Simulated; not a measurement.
With r²SCAN (plane waves, PAW), InP in the wurtzite structure (P6_3mc) relaxes to a = 4.169 Å, c = 6.845 Å. In has 4 nearest neighbours from 2.56 Å (tetrahedral); P has 4 nearest neighbours from 2.56 Å (tetrahedral). Its formation energy from the elements is -0.37 eV/atom, with no fitted shifts.

The Kohn–Sham gap is 1.10 eV (direct). The valence maximum lies at Γ and the conduction minimum at Γ. HSE06 on the same cell gives 1.42 eV. Gap from r²SCAN with spin–orbit coupling: 1.07 eV. Electrons at the band edge weigh 0.072, 0.085, 0.085 mₑ (principal values).

An equation-of-state fit gives a bulk modulus of 67.9 GPa. Bader charges are In +0.98, P -0.98 e.

The first step of the workflow began from a Materials Project structure, measured or hypothetical; the Crystallography Open Database copy checked does not list it. It is not the phase usual at ambient conditions (space group No. 216). Symmetry was held in the r²SCAN relaxation; whether a distortion lowers the energy is not shown. The references are the lowest solids computed at this level, not always the standard phases. Scalar-relativistic: spin–orbit coupling is off unless named, which matters more the heavier the elements.

Potentials: the later of the program's two PAW sets.
